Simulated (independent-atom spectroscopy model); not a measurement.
# Electron-excited X-ray lines of LiVCuO₄

Material: LiVCuO₄, density 4.286 g/cm³ (from a cell in the Crystallography Open Database). Simulated for a thin foil from relativistic binary-encounter-Bethe cross sections with tabulated yields, Coster-Kronig feeding and branching; no absorption or detector response. Only a fixed set of main lines is modelled (Kα, Kβ; from Sc Lℓ, Lη, Lα, Lβ1-4,6,15, Lγ1-3; from Gd Mα and Mβ, which are rough), and Siegbahn partners within 80 eV are merged at their weighted mean. Lines under 0.5 % are left out.

Conditions: 200 keV beam, spectrum up to 20 keV.

| energy (keV) | assignment | relative intensity |
| --- | --- | --- |
| 0.446 | V Lℓ | 4.8 |
| 0.454 | V Lη | 1.6 |
| 0.511 | V Lα1,2 | 19.0 |
| 0.518 | V Lβ1 | 6.6 |
| 0.525 | O Kα1,2 | 100.0 |
| 0.590 | V Lβ3,4 | 1.7 |
| 0.811 | Cu Lℓ | 3.0 |
| 0.831 | Cu Lη | 0.71 |
| 0.929 | Cu Lα1,2 | 48.5 |
| 0.949 | Cu Lβ1 | 12.5 |
| 1.022 | Cu Lβ3,4 | 2.5 |
| 4.950 | V Kα1,2 | 50.5 |
| 5.427 | V Kβ1,3 | 6.7 |
| 8.041 | Cu Kα1,2 | 46.3 |
| 8.905 | Cu Kβ1,3 | 6.2 |

No peak is listed for Li: its lines are not excited, lie outside the range or fall under the cut.
